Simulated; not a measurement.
HfSiO4 in space group I4_1/amd (No. 141; Hf on 4a, Si on 4b, O on 16h) at seven volumes, PBEsol in a plane-wave PAW code, shape and atoms relaxed at each. One row is withheld.

```
V (Å³/atom)  P (GPa)  gap on the k-mesh (eV)
-----------  -------  ----------------------
9.806          26.70                    5.84
10.129         16.27                    5.69
10.452          7.44                    5.54
10.775          0.00                    5.39
11.099         -6.21                    5.24
11.422        -11.32                    5.09
11.745             ?                       ?
```

Question: Fit the shown pressures and predict the withheld one.

Answer: P = (3/2)B₀(x^(7/2) − x^(5/2))[1 + (3/4)(B′ − 4)(x − 1)] with x = (V₀/V)^(2/3). Least squares on the six rows gives V₀ = 10.777 Å³/atom, B₀ = 225 GPa, B′ = 4.86. At V = 11.745, x = 0.9443 and P = -15.71 GPa. The run itself gave -15.43 GPa.

Question: Do the same for the gap.

Answer: A parabola in y = ln(V/V₀) gives E_g = 5.39 + (-5.0)y + (-2)y² eV; at y = 0.0860 that is 4.94 eV. The run gave 4.94 eV.

Symmetry was held in the PBEsol relaxation. No spin polarisation was allowed. Spin–orbit coupling is left out wherever it is not named.

Potentials: the earlier of the program's two PAW sets. The files were generated under PBE; for other functionals the program regenerates the frozen cores, and for LDA and PBEsol the local potential too.
